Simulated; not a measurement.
LiSn:
```cif
data_Li3Sn3
_chemical_formula_sum 'Li3 Sn3'
_space_group_name_H-M_alt 'P 1'
_space_group_IT_number 1
_cell_length_a 5.16327
_cell_length_b 3.22821
_cell_length_c 7.80576
_cell_angle_alpha 90.000
_cell_angle_beta 105.741
_cell_angle_gamma 90.000
loop_
_space_group_symop_operation_xyz
  'x, y, z'
loop_
_atom_site_label
_atom_site_type_symbol
_atom_site_fract_x
_atom_site_fract_y
_atom_site_fract_z
_atom_site_occupancy
Li1 Li 0.26247 0.50000 0.32822 1
Li2 Li 0.73753 0.50000 0.67178 1
Sn1 Sn 0.24734 0.00000 0.66116 1
Sn2 Sn 0.75266 0.00000 0.33884 1
Li3 Li 0.50000 0.50000 0.00000 1
Sn3 Sn 0.00000 0.00000 0.00000 1
```

This is the PBE-relaxed structure.

Task: All from plane-wave PAW PBE, unless another level is named. Give the formation energy from the elements (no fitted shifts).

Result: -331 meV/atom.

Task: What about the density of states at the Fermi level?

Result: 0.29 states/eV per atom (mean over ±0.08 eV).

Space group P2/m. The workflow started from an entry of the Crystallography Open Database (COD). Its standing as an ambient phase is unchecked. Symmetry was held in the PBE relaxation; whether a distortion lowers the energy is not shown. The references are the lowest solids computed at this level, not always the standard phases. Scalar-relativistic: spin–orbit coupling is off unless named, which matters more the heavier the elements.

Potentials: the later of the program's two PAW sets.
